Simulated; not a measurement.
ZrO2:
```xyz
12
Lattice="5.2866 0.0000 0.0000 0.0000 5.0728 0.0000 0.0000 0.0000 5.0983" Properties=species:S:1:pos:R:3 pbc="T T T"
Zr     5.1250     3.7211     3.8298
Zr     0.1616     1.3517     1.2806
Zr     2.4817     1.3517     3.8298
Zr     2.8050     3.7211     1.2806
O      3.3524     4.7292     4.5521
O      1.9343     0.3436     2.0029
O      0.7091     0.3436     4.5521
O      4.5776     4.7292     2.0029
O      4.0736     2.3520     5.0981
O      1.2130     2.7209     2.5490
O      1.4303     2.7209     5.0981
O      3.8563     2.3520     2.5490
```

Cartesian axes are those of the cell as given.

**Question.** Give the high-frequency dielectric tensor and the Born effective charge tensors of the independent atoms from DFPT, r²SCAN (plane waves, PAW).

**Answer.** 
ε∞:
```
4.92  0.00  0.00
0.00  5.22  0.00
0.00  0.00  4.97
```
Z* of atom 1 (Zr), rows: field, columns: displacement, in e:
```
 5.26   0.03   0.03
-0.35   5.68   0.18
-0.06   0.27   5.20
```
Z* of atom 5 (O), rows: field, columns: displacement, in e:
```
-2.54   1.02   0.29
 0.80  -3.06   0.77
 0.31   0.77  -2.59
```
Z* of atom 9 (O), rows: field, columns: displacement, in e:
```
-2.72   0.15  -0.24
 0.12  -2.63   0.32
-0.27   0.24  -2.61
```

Static charges for comparison (Bader): Zr1 +2.69, O5 -1.34, O9 -1.35 e. Born charges measure polarisation by displacement and can exceed these by far.

Space group Pca2_1. The cell was relaxed with r²SCAN under the symmetry of its start. The run is not spin-polarised. Spin–orbit coupling is left out wherever it is not named.

Potentials: the later of the program's two PAW sets.
